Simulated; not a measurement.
Nb₂F₂N:
```
CELL_PARAMETERS angstrom
      2.91481     0.00000     0.00000
     -1.45740     2.52430     0.00000
      0.00000     0.00000    38.00000
ATOMIC_POSITIONS crystal
  F  0.33333 0.66667 0.42392
  Nb 0.66667 0.33333 0.46309
  N  0.00000 0.00000 0.50000
  Nb 0.33333 0.66667 0.53691
  F  0.66667 0.33333 0.57608
```
The layer is periodic in x and y and isolated along z.

Relaxed with PBE. Special points in fractions of this cell's reciprocal vectors: Γ (0.000, 0.000, 0.000); M (0.500, 0.000, 0.000); K (0.333, 0.333, 0.000).

List the band energies nearest the Fermi level at these points for PBE (plane waves, PAW).

In eV from the Fermi level; about four levels below and three above (degenerate sets whole), none deeper than 8.9 eV; points with the same levels are listed once.

```json
[
 {"k": "Γ", "below": "-2.77 -0.79 -0.79 -0.07", "above": "0.63 0.63 1.47 1.47"},
 {"k": "M", "below": "-5.66 -4.71 -3.98 -1.44", "above": "2.16 2.40 2.92"},
 {"k": "K", "below": "-6.34 -6.34 -6.10 -0.69", "above": "0.20 0.24 0.24"}
]
```

Space group P-3m1 (M2XT2 MXene (fcc sites)-type). The layer was typed in or built on a layer type; whether it exists free-standing was not checked. The PBE relaxation kept the symmetry of its start; its stability against distortions is not shown here. The workflow began spin-polarised and lost its moments. Spin–orbit coupling is left out wherever it is not named.

Potentials: the later of the program's two PAW sets.
